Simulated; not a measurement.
The cell below belongs to a search over invented structures; it isn't taken from experiment.

Input and command of a plane-wave DFT calculation:

```yaml
crystal:
  lattice:
    - [4.82951986, 0.0, 0.0]
    - [-2.41475993, 4.18248688, 0.0]
    - [0.0, 0.0, 5.23897492]
  atoms:
    - { symbol: Nb, position: [0.0, 0.0, 0.5] }
    - { symbol: Mo, position: [0.0, 0.0, 0.0], spin: 1.0 }
    - { symbol: S, position: [0.44235926, 0.0, 0.5] }
    - { symbol: S, position: [0.0, 0.44235926, 0.5] }
    - { symbol: S, position: [0.55764074, 0.55764074, 0.5] }
basis:
  ecutwfc: 420
kpoints:
  mp_grid: { grid: [6, 6, 4] }
hamiltonian:
  xc: pbe
scf:
  occupations: { method: gaussian, width: 0.1 }
  lower_state_search: "off"
output:
  forces: true
  stress: true
  eigenvalues: true
  populations: true
magnetization:
  spin_polarized: true
relax:
  adjacent_minimum: "off"
  f_tol: 0.04
  max_steps: 70
  cell: { stress_tol: 0.4 }
```

```bash
dft run input.yaml --threads 1 --pin off --max-ram 2560MiB --backend cpu --events-out ev --progress --plain --runs-dir out
```

Processor: Arm Neoverse V1, 1 thread, on a host shared with other jobs.

**Question.** How long does it run, and how much memory does it take?

**Answer.** About 3.4 min, peak memory 0.41 GiB. It solves 28 bands at 21 k points (after reduction by symmetry) with about 2267 plane waves (on the last cell), in 114 SCF iterations over 12 ionic steps.
